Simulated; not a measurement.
Here is the system:

CuI:
```
CuI
1.0
    0.00000     3.04719     3.04719
    3.04719     0.00000     3.04719
    3.04719     3.04719     0.00000
I Cu
1 1
Cartesian
  4.57079   4.57079   4.57079
  0.00000   0.00000   0.00000
```

This is the HSE06-relaxed structure.

Question: All from HSE06 in a plane-wave PAW code, unless another level is named. Give the Bader charges.

Answer: I -0.38, Cu +0.38 e.

Space group F-43m (zinc blende). The cell was relaxed with HSE06 under the symmetry of its start. No spin polarisation was allowed. Scalar-relativistic: spin–orbit coupling is off unless named, which matters more the heavier the elements.

Potentials: the later of the program's two PAW sets.
